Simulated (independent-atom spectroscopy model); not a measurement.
Microprobe k-ratios of Zr₃Si₂

Material: Zr₃Si₂, density 5.847 g/cm³ (from a DFT-relaxed cell). Simulated microprobe data: single-scattering Monte Carlo (8000 tracks, Dirac elastic cross sections, Joy-Luo stopping), k-ratios against notional pure-element standards, absorption on the way out, no fluorescence or Coster-Kronig feeding. H to Be give no line.

Input settings:

```yaml
task: "epma"
elements: ["Zr", "Si"]
counts: [3, 2]
density: 5.847   # g/cm^3
beam_energy: 15.0   # keV
take_off_angle: 40   # deg
```

Beam 15 keV at normal incidence, take-off angle 40°.

```
 line  mass share (%)  k-ratio  k / mass fraction  escaping fraction  mean depth (nm)
Zr Lα            83.0    0.743               0.90               0.76              290
Si Kα            17.0    0.171               1.00               0.78              300
```

Run: 0.78 s of CPU time on 1 thread of Intel(R) Xeon(R) Processor @ 2.60GHz (shared host), peak memory 0.87 GiB. The time includes the standards where they had not yet been cached.
